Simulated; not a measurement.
Here is the system:

BeCdS$_{2}$:
```yaml
crystal:
  lattice:
    - [3.71808, 0.00000, 0.00000]
    - [-1.85904, 3.21995, 0.00000]
    - [0.00000, 0.00000, 6.35581]
  atoms:
    - { symbol: Cd, position: [0.33333, 0.66667, 0.02078] }
    - { symbol: S, position: [0.33333, 0.66667, 0.40979] }
    - { symbol: Be, position: [0.66667, 0.33333, 0.50771] }
    - { symbol: S, position: [0.66667, 0.33333, 0.83172] }
```

This is the PBEsol-relaxed structure. x, y and z are the axes in which the lattice vectors are written.

Task: All from DFT-PBEsol with PAW potentials, unless another level is named. Estimate the piezoelectric stress constants (proper, relaxed ions, C/m²).

Result: e15 = e24 = -0.10, e16 = e21 = -0.47, e22 = 0.47, e31 = e32 = -0.13, e33 = 0.08.

Task: Give the bulk modulus (Birch–Murnaghan fit).

Result: 67.8 GPa.

Task: Give the highest zone-centre frequency (without LO–TO term).

Result: 577 cm⁻¹.

Space group P3m1. The start of the workflow was typed in or built on a structure type; neither database checked (COD, Materials Project) lists it. Its standing as an ambient phase is unchecked. The PBEsol relaxation kept the symmetry of its start; its stability against distortions is not shown here. The volume moved by 22 % from the start of the relaxation. Signs of piezoelectric constants follow the polarity of the cell as given.

Potentials: the earlier of the program's two PAW sets. The files were generated under PBE; for other functionals the program regenerates the frozen cores, and for LDA and PBEsol the local potential too.
